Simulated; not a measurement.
**How far is this TiH₂ from the hull?**

The calculation used an electronic-structure code, DFT PBE, scalar-relativistic, plane waves, PAW. All cells share a 420 eV cutoff and Γ-centred k meshes spaced at most about 0.3 Å⁻¹ (about 0.25 or finer for metals, 2π included). No spin polarisation.

The zero of energy is the elements' standard structures at the same level (H₂ as a molecule); no fitted shifts are applied.

Temperature and zero-point effects are left out. With hydrogen, zero-point motion can shift formation energies by some tens of meV/atom.

The competitors are the elements and 7 reference phases of this chemical system (from databases or known types: Ti2H, Ti2H3, Ti4H3, Ti4H5, Ti4H7, TiH, TiH2), relaxed at the same level; other known phases may be missing.

The candidate was reached from: random cell.

```yaml
crystal:
  lattice:
    - [2.91871, 0.00000, 0.00000]
    - [0.00000, 2.91871, 0.00000]
    - [0.00000, 0.00000, 2.73430]
  atoms:
    - { symbol: Ti, position: [0.00000, 0.00000, 0.00000] }
    - { symbol: H, position: [0.50000, 0.00000, 0.50000] }
    - { symbol: H, position: [0.00000, 0.50000, 0.50000] }
```

Question: Is it stable, and against what?

Answer: Not the lowest form: another structure of the same formula lies lower. Its formation energy is -0.159 eV/atom. The lowest competing phase at this composition is this:

| phase | space group | source | share of atoms | ΔE_f (eV/atom) |
| --- | --- | --- | --- | --- |
| TiH2 | I4/mmm (No. 139) | Materials Project | 1.0000 | -0.494 |

The candidate lies 0.33 eV/atom above this phase (0.34 eV/atom from unrounded values). The candidate matches no cell in the subsets of the Crystallography Open Database and the Materials Project at hand. A phase this far over the hull is unlikely to be made.
